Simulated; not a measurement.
ZnCrF₆ in space group R-3 (No. 148; Zn on 3a, Cr on 3b, F on 18f) under volume change, the unnamed program at the r²SCAN level (PAW), shape and atoms relaxed at each volume.

| V (Å³/atom) | E − E(relaxed) (meV/atom) | P (GPa) | gap on the k-mesh (eV) |
|---|---|---|---|
| 10.862 | 11.7 | 4.14 | 0.61 |
| 11.220 | 4.6 | 2.31 | 0.63 |
| 11.578 | 1.0 | 0.98 | 0.65 |
| 11.936 | 0.0 | 0.02 | 0.67 |
| 12.294 | 0.9 | -0.71 | 0.68 |
| 12.653 | 3.1 | -1.35 | 0.70 |
| 13.011 | 6.6 | -1.77 | 0.71 |

Task: What does a third-order Birch–Murnaghan fit give for V₀, B₀ and B′?

Result: V₀ = 11.93 Å³/atom, B₀ = 29.6 GPa, B′ = 8.5.

Task: How does the gap respond to pressure near equilibrium?

Result: dE_g/d ln V ≈ 0.6 eV, so dE_g/dP = −(dE_g/d ln V)/B₀ ≈ -19 meV/GPa (for the gap sampled on this mesh).

The workflow started from a Materials Project entry (that database holds measured and hypothetical structures alike); the Crystallography Open Database copy checked does not list it. With Zn and Cr taken as one species the cell has the higher symmetry R-3c, so it may be an ordered model of a mixed-site phase. Whether it is the stable phase at ambient conditions was not checked. The r²SCAN relaxation kept the symmetry of its start; its stability against distortions is not shown here. Magnetic state: ferromagnetic, the only order run, not a proven ground state. The cell computed holds one magnetic atom, so no antiferromagnetic order was within reach. Other orbital occupations within this spin state were not tried. No Hubbard U is applied.

Potentials: the later of the program's two PAW sets.
